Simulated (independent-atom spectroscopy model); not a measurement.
Calculated for a thin film: kinematic factor at the mean atomic weight, Rutherford cross section in the laboratory frame with L'Ecuyer screening, area = atoms × cross section. Energy loss, isotope splitting and nuclear resonances are left out, resolution is ideal, and atoms about as light as the ion give no peak. Conditions: 1.5 MeV ⁴He ions, scattering angle 120°.

Task: Which composition gives this spectrum?

| energy (keV) | relative intensity |
| --- | --- |
| 975 | 10.8 |
| 1332 | 54.0 |
| 1380 | 100.0 |

In this model the signal per atom, relative to the largest, is 0.0540 for the peak at 975, 0.540 for the peak at 1332, 1.00 for the peak at 1380.

A. NdSi₃Ru
B. NdSiRu
C. NdSi₂Ru₂
D. NdSi₂Ru

Result: D. Assignments: 975 Si, 1332 Ru, 1380 Nd. Intensity over signal per atom gives Si 10.8/0.0540 ≈ 200, Ru 54.0/0.540 ≈ 100, Nd 100.0/1.00 ≈ 100, in the ratio 2 : 1 : 1.
